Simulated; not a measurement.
## PaS in the rocksalt structure

Level of theory: DFT, PBEsol, scalar-relativistic, collinear spin; plane waves to 420 eV with PAW datasets, Γ-centred 10×10×10 mesh, 0.05 eV Gaussian smearing. The datasets are the program's generated set soft_2.

```cif
data_structure
_symmetry_space_group_name_H-M 'P 1'
_symmetry_Int_Tables_number 1
_cell_length_a 3.8485
_cell_length_b 3.8485
_cell_length_c 3.8485
_cell_angle_alpha 60.000
_cell_angle_beta 60.000
_cell_angle_gamma 60.000
_cell_volume 40.31
loop_
_atom_site_label
_atom_site_type_symbol
_atom_site_fract_x
_atom_site_fract_y
_atom_site_fract_z
_atom_site_occupancy
Pa1 Pa 0.50000 0.50000 0.50000 1
S1 S 0.00000 0.00000 0.00000 1
```

The cell was built from a prototype; rock salt is the usual structure of such lanthanide and actinide compounds.

Magnetic state: non-magnetic, site spin moments none.

**Question.** Which orbitals carry the states at the Fermi level, and how many states are there?

**Answer.** Within 0.1 eV of it: Pa 5f 81 %, Pa 6d 17 % (shares among the projected shells). The Fermi level sits on a steep edge: the density of states is 2.8, 4.1 and 5.7 states/eV per cell at −0.1, 0 and +0.1 eV.

Density of states (tetrahedra, averaged over 0.4 eV; states/eV per cell of 2 atoms; energy in eV from the Fermi level):

```csv
E (eV),DOS
-6.45,1.3
-6.05,1.4
-5.65,2.2
-5.25,2.0
-4.85,2.1
-4.45,3.0
-4.05,2.0
-3.65,0.3
-3.25,0.0
-2.85,0.2
-2.45,0.4
-2.05,0.5
-1.65,0.8
-1.25,1.3
-0.85,1.2
-0.45,1.5
-0.05,3.7
0.35,5.4
0.75,10.6
1.15,6.9
1.55,2.8
1.95,1.0
2.35,2.6
2.75,2.2
3.15,2.3
3.55,2.9
3.95,2.3
```

The calculation's cell holds 19 valence electrons, an odd number. Without magnetic order each band takes two, so one stays part-filled and the crystal must be a metal. (Only strong correlation, outside this picture, could make a Mott insulator of it.)

Spin–orbit coupling, which matters for such heavy elements, is left out. The starting moments died out; a magnetic state reached from other starts isn't excluded.

Run time: the run behind this (2 atoms in its input, 3 SCF iterations) took 4 s on 4 threads of Arm Neoverse V2. Launch command: `dft run input.yaml --threads 4 --pin off --max-ram 4096MiB --backend cpu --events-out ev --progress --plain --runs-dir out`. The host was shared, so the time is rough. The program was a development build.
